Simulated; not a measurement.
Data:

Ni2Si (Co2Si type, space group Pnma)

```xyz
12
Lattice="4.9378 0.0000 0.0000 0.0000 3.6957 0.0000 0.0000 0.0000 7.0077" Properties=species:S:1:pos:R:3 pbc="T T T"
Ni     2.6771     0.9239     5.5669
Ni     0.2082     0.9239     4.9447
Ni     2.2607     2.7717     1.4408
Ni     4.7296     2.7717     2.0630
Ni     0.8416     0.9239     0.4207
Ni     3.3105     0.9239     3.0832
Ni     4.0963     2.7717     6.5870
Ni     1.6274     2.7717     3.9245
Si     3.5076     0.9239     0.8018
Si     1.0387     0.9239     2.7021
Si     1.4303     2.7717     6.2059
Si     3.8992     2.7717     4.3056
```

The volume is varied about the relaxed value V₀ at fixed cell shape. The atoms relax within the cell's symmetry.

All values below come from r2SCAN (plane waves to 500 eV, PAW, scalar-relativistic). k mesh 8×10×6 (Γ-centred), Fermi-Dirac smearing 0.05 eV. The energy includes the smearing's −TS. Stress and pressure are positive under compression. With the shape held, the modulus is that of even scaling; a crystal free to change shape is softer. Ni2Si is run without spin polarisation. Ni2Si was relaxed with its symmetry unable to fall. Relaxed Ni2Si has the space group of a phase filed in the COD or a table of measured cells, and wasn't matched to it further. The zero of ΔE is the relaxed starting cell.

The scan covers V/V₀ from 0.940 to 1.060 in 11 points.

What is ΔE at V/V₀ = 0.940?

30 meV/atom.

What pressure does the cell carry at V/V₀ = 0.940?

15.7 GPa.

What is ΔE at V/V₀ = 1.060?

23 meV/atom.

(Under strain, the slope of the energy per volume gives the stress and its curvature an elastic modulus.)
